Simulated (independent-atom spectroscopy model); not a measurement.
## X-ray reflectivity of Be / CdTe / Co / Si

Model calculation of the specular X-ray reflectivity by Parratt recursion with Névot-Croce roughness and Henke factors; no beam divergence or background; θ is the grazing angle of incidence, not 2θ. Photon energy 8047.8 eV; layers from the top.

```tsv
layer	density (g/cm³)	thickness (nm)	roughness of its top (nm)
Be	1.81	18.8	0.73
CdTe	5.22	2.22	0.26
Co	7.95	5.82	0.44
Si	2.33	substrate	0.23
```

(θ (°), log₁₀ R): (0.090, 0.00), (0.130, 0.00), (0.170, -0.01), (0.210, -0.03), (0.250, -0.25), (0.290, -0.29), (0.330, -0.35), (0.370, -0.56), (0.410, -0.83), (0.450, -0.93), (0.490, -1.07), (0.530, -1.41), (0.570, -1.91), (0.610, -2.16), (0.650, -2.38), (0.690, -3.13), (0.730, -3.82), (0.770, -2.95), (0.810, -2.98), (0.850, -3.19), (0.890, -2.98), (0.930, -2.85), (0.970, -3.00), (1.010, -3.40), (1.050, -3.56), (1.090, -3.47), (1.130, -3.66), (1.170, -3.99), (1.210, -3.70), (1.250, -3.48), (1.290, -3.50), (1.330, -3.60), (1.370, -3.58), (1.410, -3.53), (1.450, -3.63), (1.490, -3.88), (1.530, -4.18), (1.570, -4.41), (1.610, -4.79), (1.650, -6.34), (1.690, -5.05), (1.730, -4.52), (1.770, -4.33), (1.810, -4.21), (1.850, -4.08), (1.890, -4.00), (1.930, -4.01), (1.970, -4.09), (2.010, -4.19), (2.050, -4.29), (2.090, -4.44), (2.130, -4.71), (2.170, -5.14), (2.210, -5.77), (2.250, -6.37), (2.290, -5.71), (2.330, -5.22), (2.370, -4.95), (2.410, -4.82), (2.450, -4.77)

The reflectivity stays below one half from 0.33° on. Away from its ends the grid shows 7 minima deeper than 0.02 in log₁₀ R, and log₁₀ R is -4.8 at 2.45°.
